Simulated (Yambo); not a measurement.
Yambo run on GeSi (wurtzite, space group P6_3mc, No. 186). The wavefunctions are norm-conserving PBE (stringent potentials; Quantum ESPRESSO, 124 Ry, scalar-relativistic) ones on a 3×3×2 mesh (26 occupied bands); a = 3.902 Å, b = 3.902 Å, c = 6.434 Å, α = 90.00°, β = 90.00°, γ = 120.00°.

Yambo input:

```
rim_cut
gw0
dyson
el_el_corr
HF_and_locXC
cohsex
em1s
RandQpts= 1000000
RandGvec= 1 Ry
EXXRLvcs= 124 Ry
VXCRLvcs= 496 Ry
Chimod= "HARTREE"
% BndsRnXs
 9 | 379 |
%
NGsBlkXs= 15 Ry
% LongDrXs
 1.0 | 1.0 | 1.0 |
%
ExtendOut
% QPkrange
 1 | 1 | 26 | 27 |
%
```

k points by index: 1 = Γ.

Table of the .qp output:

```
#    K-point    Band    Eo [eV]    E [eV]    E-Eo [eV]    Vxc [eV]    Vnlxc [eV]    Sc|Eo [eV]    Re(Z)    Im(Z)
#
    1    26    0.000000    -2.940903    -2.940903    -12.69861    -14.25701    -1.382502    1.000000    0.000000
    1    27    0.453685    -1.465212    -1.918897    -11.35118    -7.109408    -6.160667    1.000000    0.000000
```
(The two width columns are left out.) Convergence of these settings isn't established.

Spin-orbit coupling is not included.

Geometry relaxed with PBEsol.

The structure is a Materials Project entry; no match was found in the copy of COD used, and its stability was not checked.
